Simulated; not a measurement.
## Re$_{2}$C, first-principles data

Re$_{2}$C:
```
Re2C
1.0
    2.82353     0.00000     0.00000
   -1.41177     2.44525     0.00000
    0.00000     0.00000     5.00461
C Re
1 2
Direct
  0.00000   0.00000   0.00000
  0.33333   0.66667   0.27219
  0.66667   0.33333   0.72781
```

Space group P-3m1 (No. 164); conventional cell a = 2.824 Å, b = 2.824 Å, c = 5.005 Å, α = 90.00°, β = 90.00°, γ = 120.00°.

Method: DFT-PBEsol with PAW potentials. Geometry: relaxed at this level of theory. Other levels are named where they apply.

Cell and energy:

Volume per atom: 11.52 Å³
Density: 18.47 g/cm³
Formation energy from the elements (no fitted shifts): 0.39 eV/atom

Electronic structure:

* **Electronic character**: metallic (no gap)
* **Density of states at the Fermi level**: 0.66 states/eV per atom (mean over ±0.08 eV)

Mechanics:

* **Bulk modulus (Birch–Murnaghan fit)**: 3880 kbar
* **Pressure derivative B′**: 4.7

A made-up cell: these elements were put on the sites of a structure type; neither database checked (COD, Materials Project) lists it. Its standing as an ambient phase is unchecked. Symmetry was held in the PBEsol relaxation; whether a distortion lowers the energy is not shown. No spin polarisation was allowed. The references are the lowest solids computed at this level, not always the standard phases. Spin–orbit coupling is left out wherever it is not named.

Potentials: the earlier of the program's two PAW sets. The files were generated under PBE; for other functionals the program regenerates the frozen cores, and for LDA and PBEsol the local potential too.
